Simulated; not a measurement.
**EuTiN3: reading a single point**

```
CELL_PARAMETERS angstrom
3.99027 0.00000 0.00000
0.00000 3.99027 0.00000
0.00000 0.00000 3.99027
ATOMIC_POSITIONS crystal
Ti 0.50000 0.50000 0.50000
N 0.50000 0.50000 0.00000
N 0.00000 0.50000 0.50000
N 0.50000 0.00000 0.50000
Eu 0.00000 0.00000 0.00000
```

Single point with PBE, spin-orbit coupling. Cutoff 420 eV, PAW datasets, 6×6×6 Γ-centred k mesh, gaussian filling (width 0.2572 eV).

Magnetic state (reached from a saved solution, and it need not be the lowest): N2 along (0.00, 0.00, 1.00), N3 along (0.00, 0.00, 1.00), N4 along (0.00, 0.00, 1.00), Eu5 along (0.00, 0.00, -1.00).

- Charges: Bader charges in e: Eu +1.79, Ti +2.00, N -1.26. In the mean Ti gives up most and N takes most.
- At the Fermi level: It is a metal, with about 6.1 states/eV a cell as the mean within 0.25 eV of the Fermi level, mostly N p (57 %) and Eu f (33 %).
- Moments: N2 0.38, N3 0.38, N4 0.38, Eu5 6.36 μB of spin moment in Bader basins; net size 5.25 μB a cell.
- Formation energy: -0.58 eV an atom against the elements' usual phases (free molecules for gases, crystals otherwise, with no correction for O₂ or N₂), so it is bound against them; other compounds may still compete. Relaxing would lower it.
- Stress: The pressure is -2.2 GPa (compression positive), so with the atoms held at these fractions the cell would first shrink.

Origin: a known structure type with other elements, at an estimated volume, so it need not be a known compound. Caveats: semilocal functionals often miss the gap of such magnets; wide smearing; the SCF threshold is loose for a stress; f shells without a U or exact exchange are poorly placed.

Cost: the run behind this (5 atoms in its input) took 1.8 min (wall time) on 2 threads (processor not recorded). The program was a development build.
